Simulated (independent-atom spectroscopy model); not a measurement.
## Ion backscattering of ErTe

Material: ErTe, density 8.788 g/cm³ (from a cell in the Crystallography Open Database). Simulated ion backscattering from a thin film (Rutherford cross sections with L'Ecuyer screening, mean atomic weights, no energy loss or resonances); ideal resolution, and atoms about as light as the ion give no peak.

Input settings:

```yaml
task: "rbs"
elements: ["Er", "Te"]
counts: [1, 1]
density: 8.788   # g/cm^3
ion: "He"
ion_energy: 2.0   # MeV
scattering_angle: 165   # deg
```

Conditions: 2 MeV ⁴He ions, scattering angle 165°.

| energy (keV) | assignment | relative intensity | kinematic factor | cross section (b/sr) |
| --- | --- | --- | --- | --- |
| 1768 | Te | 58.7 | 0.8839 | 3.58 |
| 1820 | Er | 100.0 | 0.9102 | 6.11 |

Question: How do the shares of the listed intensity compare with the atomic fractions?

Answer: Er: 63.0 % of the intensity, 50.0 % of the atoms; Te: 37.0 % of the intensity, 50.0 % of the atoms. The Rutherford cross section grows roughly as Z².
